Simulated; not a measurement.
**How settings move the results for ThGe**

```
CELL_PARAMETERS angstrom
0.00000 3.02300 3.02300
3.02300 0.00000 3.02300
3.02300 3.02300 0.00000
ATOMIC_POSITIONS crystal
Th 0.50000 0.50000 0.50000
Ge 0.00000 0.00000 0.00000
```

Atom numbers follow the list: Th1, Ge2.

Conventional cell: a = 6.046 Å, b = 6.046 Å, c = 6.046 Å, α = 90.00°, β = 90.00°, γ = 90.00°. Th (atom 1) is surrounded by 6 Ge at 3.02 Å. Around Ge (atom 2) lie 6 Th at 3.02 Å.

The cell is COD entry 1537914, as deposited and not checked against the literature; nothing was relaxed.

Spin–orbit coupling is left out, though it moves levels of the heavy atoms by tenths of an eV or more.

The calculation used DFT, PBE, all-electron LAPW, scalar-relativistic.

The runs use a Γ-centred 9×9×9 k mesh, Fermi–Dirac smearing of 0.05 eV, basis error target 1 meV/atom, no spin polarisation. One setting is then changed at a time.

```tsv
filling	energy at zero smearing less the base's (meV/atom)	P (GPa)	cutoff chosen (eV)
Fermi–Dirac 0.05 eV (base)	0.0	1.76	188
tetrahedron	?	–	188
Gaussian 0.05 eV	-0.3	1.75	188
Fermi–Dirac 0.01 eV	-0.2	1.75	188
Fermi–Dirac 0.28 eV	16.2	?	188
Methfessel–Paxton 0.2 eV	0.2	1.75	188
```

Question: Give the missing entry: row "tetrahedron", column "energy at zero smearing less the base's (meV/atom)".

Answer: 0.8.

Question: Give the missing entry: row "Fermi–Dirac 0.28 eV", column "P (GPa)".

Answer: 1.96.

Cost: 6 timed runs behind this (inputs of 2 atoms) needed 8.3 to 15 s of wall time each (median 9.5 s), on one thread (processor not recorded). The program was a development build.
